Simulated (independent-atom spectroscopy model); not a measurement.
Electron backscattering and penetration of Nd₂SO₂

Material: Nd₂SO₂, density 6.395 g/cm³ (from a cell in the Crystallography Open Database). Simulated by single-scattering Monte Carlo in a thick homogeneous target (6000 tracks per energy, so values carry statistical noise): Dirac partial-wave elastic cross sections of free atoms and continuous slowing down by the Joy-Luo formula, without straggling or secondary electrons. Tracks are followed down to 3 % of the beam energy or 100 eV, whichever is larger.

Beam tilt 0° from the normal.

```
beam (keV)  backscatter coefficient  mean exit energy / beam energy  depth holding 99 % of tracks (nm)  median deposition depth (nm)  radius holding 90 % of exits (nm)
         2                     0.35                            0.72                                 47                            14                                 21
        25                     0.39                            0.73                               2100                           610                               1200
        50                     0.40                            0.74                               6500                          1900                               3600
```

Run: 2.1 s of CPU time on 1 thread of Intel(R) Xeon(R) Processor @ 2.60GHz (shared host), peak memory 0.87 GiB.
